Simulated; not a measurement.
A starting guess for Ru:

```xyz
1
Lattice="2.4728 0.0000 0.0000 0.0000 2.4728 0.0000 0.0000 0.0000 2.4728" Properties=species:S:1:pos:R:3 pbc="T T T"
Ru     0.0000     0.0000     0.0000
```

Task: What pressure does r²SCAN in a plane-wave PAW code find here?

Result: 5.4 GPa.

Task: Cell and atoms are relaxed under the start's symmetry. What changes?

Result: The volume grows by 2.2 % and the energy changes by -5 meV/atom; space group Pm-3m. Structure at the end of this first relaxation, on a coarse k-mesh:
```xyz
1
Lattice="2.4904 0.0000 0.0000 0.0000 2.4904 0.0000 0.0000 0.0000 2.4904" Properties=species:S:1:pos:R:3 pbc="T T T"
Ru     0.0000     0.0000     0.0000
```

The cell is a constructed one: a structure type filled with these elements; neither database checked (COD, Materials Project) lists it. It is not the phase usual at ambient conditions (space group No. 194). The cell was relaxed with r²SCAN under the symmetry of its start; its stability against distortions is not shown here. The run is not spin-polarised.

Potentials: the later of the program's two PAW sets.
